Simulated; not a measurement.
Input:

Input:
```yaml
crystal:
  lattice:
    - [3.1160379168, 0.0, 0.0]
    - [0.0, 3.1160379168, 0.0]
    - [0.0, 0.0, 3.1160379168]
  atoms:
    - { symbol: Cu, position: [0.0, 0.0, 0.0] }
    - { symbol: Cl, position: [0.5, 0.5, 0.5] }
kpoints:
  mp_grid: { grid: [13, 13, 13] }
  band_path:
    path:
      - [[0.0, 0.0, 0.0], [0.0, 0.5, 0.0], [0.5, 0.5, 0.0], [0.0, 0.0, 0.0], [0.5, 0.5, 0.5], [0.0, 0.5, 0.0]]  # Γ-X-M-Γ-R-X
      - [[0.5, 0.5, 0.5], [0.5, 0.5, 0.0]]  # R-M
    npoints: 18
basis: { xc_grid: 2 }
hamiltonian:
  xc: pbesol
  pseudopotentials: { kind: paw }
scf:
  n_extra_bands: 8
  convergence: { dr2_threshold: 0.0000000001 }
  occupations: { method: gaussian, width: 0.05 }
checkpoint: { write: metal.run }
output:
  forces: true
  stress: true
  eigenvalues: true
  cutoff_correction: 700 eV
  dos:
    e_range: [-15.0, 12.0]
    de: 0.05
    nscf_kmesh: { grid: [20, 20, 20] }
    projected: { site_lists: { cell: [Cl, Cu] } }
```

Output (shortened):

```
Pseudopotential: Cu, paw, valence charge 19
Pseudopotential: Cl, paw, valence charge 7
Functional definition: PBEsol
Crystal: 2 atoms, lattice volume = 30.256 Å³
Basis set: ecut = 420 eV, 619 PW (Γ), exchange–correlation on 48×48×48 points (8 copies of the dense FFT grid, shifted against one another)
Bands: 21, of which v1, the nominal top of the filled ones, is band 13 counted from 1 (12 counted from 0)
Symmetry: 48 space group operations
Space group: Pm-3m (ITA 221), of the structure as read, at distance tolerance 3.1e-5 Å
k-points: 84 of 2197
SCF iter   1: F=—  HF=-7649.480376 eV  |F-HF|=—  |Δ(HF+E_count)|=         —  Δρ=7.53e-3  dr2=1.08e-2  ethr=1.77e-3  ⟨swp⟩=5.1  Hψ=8207  notcnv=0  defer=16
preconditioner: auto → none
SCF iter   2: F=—  HF=-7649.476120 eV  |F-HF|=—  |Δ(HF+E_count)|=   4.26e-3  Δρ=2.05e-3  dr2=8.54e-4  ethr=4.16e-5  ⟨swp⟩=2.1  Hψ=3323  notcnv=0  defer=188
SCF iter   3: F=—  HF=-7649.475878 eV  |F-HF|=—  |Δ(HF+E_count)|=   2.42e-4  Δρ=9.66e-4  dr2=1.24e-4  ethr=3.29e-6  ⟨swp⟩=2.6  Hψ=2165  notcnv=0  defer=188
SCF iter   4: F=—  HF=-7649.475845 eV  |F-HF|=—  |Δ(HF+E_count)|=   3.27e-5  Δρ=1.08e-4  dr2=1.32e-6  ethr=4.77e-7  ⟨swp⟩=2.5  Hψ=2262  notcnv=0  defer=188
SCF iter   5: F=—  HF=-7649.475836 eV  |F-HF|=—  |Δ(HF+E_count)|=   9.54e-6  Δρ=1.41e-5  dr2=3.24e-8  ethr=5.09e-9  ⟨swp⟩=2.5  Hψ=2501  notcnv=0  defer=188
SCF iter   6: F=—  HF=-7649.475836 eV  |F-HF|=—  |Δ(HF+E_count)|=   7.22e-9  Δρ=6.00e-6  dr2=7.25e-9  ethr=1.25e-10  ⟨swp⟩=2.0  Hψ=2203  notcnv=0  defer=188
SCF iter   7: F=—  HF=-7649.475836 eV  |F-HF|=—  |Δ(HF+E_count)|=  9.54e-10  Δρ=1.82e-6  dr2=6.54e-10  ethr=2.79e-11  ⟨swp⟩=1.0  Hψ=1577  notcnv=0  defer=188
SCF iter   8: F=-7649.475836 eV  HF=-7649.475836 eV  |F-HF|=2.73e-12  |Δ(HF+E_count)|=  1.13e-10  Δρ=1.72e-7  dr2=6.27e-12  ethr=1.00e-12  ⟨swp⟩=7.9  Hψ=7082  notcnv=0
the last iteration of the SCF fills more bands at one k-point than at another …
SCF 1 converged in 8 iterations: F = -7649.475836 eV  dr2 = 6.27e-12
NSCF: frozen V_eff on 110 k-points
NSCF: frozen V_eff on 286 k-points
SCF converged after 8 iterations
Free energy (F): -7649.475836 eV
Harris-Foulkes:  -7649.475836 eV  (|F-HF|=2.73e-12)
Internal energy: -7649.475762 eV  (E = F + TS)
E sigma→0 (E₀):  -7649.475799 eV
Entropy (-TS):   -0.000074 eV (-0.037 meV/atom)
Estimated correction to a cutoff of 700 eV: -0.004038 eV
Fermi energy:    10.599572 eV
--- Per-component energies (eV) ---
  E_band       = -425.717767
  E_kinetic    = 462.201100
  E_local      = -5172.744607  (includes V_loc(G=0)·N_el)
  E_nonlocal   = 441.661285
  E_hartree    = 2278.144973
  E_xc         = -192.150641
  E_vxc        = -233.039310  (∫ρ·V_xc dr)
  E_paw        = -2286.126637  (= ΣΔE_a)
  E_vpaw       = -480.086330  (= ΣTr[D̂ρ^β])
  E_aug_tail   = 0.000377  (compensation charges beyond the density's cutoff)
  E_ewald      = -3180.746247
  E_core_change = 0.284634  (= ΣΔE_core)
  E_smearing   = -0.000074  (= −TS)
  E_closure    = 0.000000  (closes the sum)
  Σ components = -7649.475836   (vs F -7649.475836, Δ=0.00e0)
  [band-id]    e_kinetic+e_local+e_nonlocal+2·e_hartree+e_vxc+e_vpaw+e_augmentation_tail = -425.717538   (vs E_band -425.717767, Δ=2.29e-4)
--- Forces (eV/Å), atoms counted from 1 ---
  atom   1  Cu     0.00000000     0.00000000     0.00000000
  atom   2  Cl     0.00000000     0.00000000     0.00000000
  max |Σ_I F_I| component: 0.0 eV/Å
--- Stress (GPa, compression-positive) ---
       -0.009205       0.000000       0.000000
        0.000000      -0.009205       0.000000
        0.000000       0.000000      -0.009205
  P = ⅓ Tr σ = -0.0092 GPa (-0.092 kbar)
--- Band table (eV; the first three rows and the last of 84) ---
  k-point 0: bands = ["-100.0967", "-57.6742", "-57.6742", "-57.6742", "-6.3339", "7.8494", "7.8494", "7.8494", "8.5301", "8.5301", "9.4913", "9.4913", "9.4913", "10.5451", "18.1896", "18.1896", "24.5593", "24.5593", "24.5593", "26.2370", "26.2370"]
  k-point 1: bands = ["-100.0967", "-57.6745", "-57.6742", "-57.6742", "-6.2894", "7.2300", "7.8244", "7.8244", "8.5435", "8.7069", "9.4946", "9.5512", "9.5512", "10.9507", "18.2158", "18.3572", "23.8454", "23.8454", "24.2770", "26.2460", "26.8701"]
  k-point 2: bands = ["-100.0966", "-57.6752", "-57.6741", "-57.6741", "-6.1618", "6.1509", "7.7611", "7.7611", "8.5810", "8.9168", "9.5035", "9.7150", "9.7150", "11.7253", "18.2924", "18.7085", "22.6741", "22.6741", "23.7795", "26.2708", "27.8487"]
  k-point 83: bands = ["-100.0961", "-57.6782", "-57.6782", "-57.6782", "-4.0396", "5.0171", "5.0171", "5.0334", "9.7362", "9.7362", "10.3120", "10.4463", "10.4463", "13.3237", "13.5181", "13.5181", "16.7522", "28.4818", "28.4818", "29.3097", "30.6434"]
```

Cost: very roughly 13 core-seconds on shared cores.

The start of the workflow was typed in or built on a structure type; neither database checked (COD, Materials Project) lists it. It is not the phase usual at ambient conditions (space group No. 216). Symmetry was held in the PBEsol relaxation. At this level the phase is dynamically unstable (imaginary phonons). The run is not spin-polarised.

Potentials: the later of the program's two PAW sets.

The program is a plane-wave DFT code.
